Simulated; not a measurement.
CaF₂ in space group Pnma (No. 62; Ca on 4c, F on 4c, F on 4c), PBEsol (plane waves, PAW). The conduction-band minimum lies at Γ, with 1 equivalent valley. Second derivatives d²E/dk² of the lowest band at one valley (eV·Å²), along Cartesian directions:

```
direction  d²E/dk²
---------  -------
[100]        14.84
[010]        14.38
[001]        13.53
[110]        14.61
[101]        14.18
[011]        13.95
```

### Question
Find the principal effective masses, the density-of-states mass and the conductivity mass.

### Answer
Off-diagonal terms follow from H_xy = H[110] − (H_xx + H_yy)/2, and m*/mₑ = 7.620 eV·Å² over each eigenvalue: 0.51, 0.53, 0.56. One valley's DOS mass (m₁m₂m₃)^(1/3) = 0.54, conductivity mass 3/(Σ 1/mᵢ) = 0.53 mₑ.

### Question
What effective density of states Nc follows at 300 K for parabolic valleys?

### Answer
Nc = 2.509e19 × 1 × (0.54)^(3/2) ≈ 1.0e19 cm⁻³.

The workflow started from a Materials Project entry (that database holds measured and hypothetical structures alike); the Crystallography Open Database copy checked does not list it. It is not the phase usual at ambient conditions (space group No. 225). Symmetry was held in the PBEsol relaxation; whether a distortion lowers the energy is not shown.

Potentials: the earlier of the program's two PAW sets. The files were generated under PBE; for other functionals the program regenerates the frozen cores, and for LDA and PBEsol the local potential too.

Edges and masses are those of Kohn–Sham bands, whose gap is no quasiparticle gap.
